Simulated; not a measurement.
CeO2:
```yaml
crystal:
  lattice:
    - [5.02549, 0.00000, 0.00000]
    - [0.00000, 5.02549, 0.00000]
    - [0.00000, 0.00000, 3.59172]
  atoms:
    - { symbol: Ce, position: [0.50000, 0.50000, 0.50000] }
    - { symbol: Ce, position: [0.00000, 0.00000, 0.00000] }
    - { symbol: O, position: [0.81294, 0.18706, 0.50000] }
    - { symbol: O, position: [0.18706, 0.81294, 0.50000] }
    - { symbol: O, position: [0.31294, 0.31294, 0.00000] }
    - { symbol: O, position: [0.68706, 0.68706, 0.00000] }
```

Relaxed with LDA. Special points in fractions of this cell's reciprocal vectors: Γ (0.000, 0.000, 0.000); X (0.000, 0.500, 0.000); M (0.500, 0.500, 0.000); Z (0.000, 0.000, 0.500); R (0.000, 0.500, 0.500); A (0.500, 0.500, 0.500).

List the band energies nearest the valence-band maximum at these points for LDA (plane waves, PAW).

In eV from the valence-band maximum; about four levels below and three above (degenerate sets whole), none deeper than 8.9 eV; points with the same levels are listed once.

```csv
k,below,above
Γ,-0.36 -0.36 -0.23 0.00,2.32 2.32 2.34
X,-0.70 -0.70 -0.57 -0.57,2.32 2.32 2.41 2.41
M,-0.53 -0.53 -0.51 -0.51,2.21 2.21 2.42 2.42 2.43 2.43
Z,-0.55 -0.55 -0.03 -0.03,2.41 2.41 2.42 2.42
R,-0.68 -0.68 -0.30 -0.30,2.32 2.32 2.34 2.34
A,-0.58 -0.58 -0.43 -0.43,2.33 2.33 2.39 2.39
```

Space group P4_2/mnm (rutile). The first step of the workflow began from a Materials Project structure, measured or hypothetical; the Crystallography Open Database copy checked does not list it. It is not the phase usual at ambient conditions (space group No. 225). The cell was relaxed with LDA under the symmetry of its start; phonons on a q-mesh show weakly imaginary modes. No spin polarisation was allowed. The 4f shell is in the valence. No Hubbard U is applied. Scalar-relativistic: spin–orbit coupling is off unless named, which matters more the heavier the elements.

Potentials: the later of the program's two PAW sets.
